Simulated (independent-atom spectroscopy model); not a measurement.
Simulated ion backscattering from a thin film (Rutherford cross sections with L'Ecuyer screening, mean atomic weights, no energy loss or resonances); ideal resolution, and atoms about as light as the ion give no peak. Conditions: 2 MeV ⁴He ions, scattering angle 120°.

Question: Which composition gives this spectrum?

```tsv
energy (keV)	relative intensity
1469	15.5
1718	100.0
1808	80.9
```

In this model the signal per atom, relative to the largest, is 0.144 for the peak at 1469, 0.463 for the peak at 1718, 1.00 for the peak at 1808.

A. K₂SnSe₃
B. K₄Sn₃Se₈
C. K₂Sn₂Se₅
D. KSn₂Se₄

Answer: B. Assignments: 1469 K, 1718 Se, 1808 Sn. Intensity over signal per atom gives K 15.5/0.144 ≈ 110, Se 100.0/0.463 ≈ 220, Sn 80.9/1.00 ≈ 81, in the ratio 4 : 8 : 3.
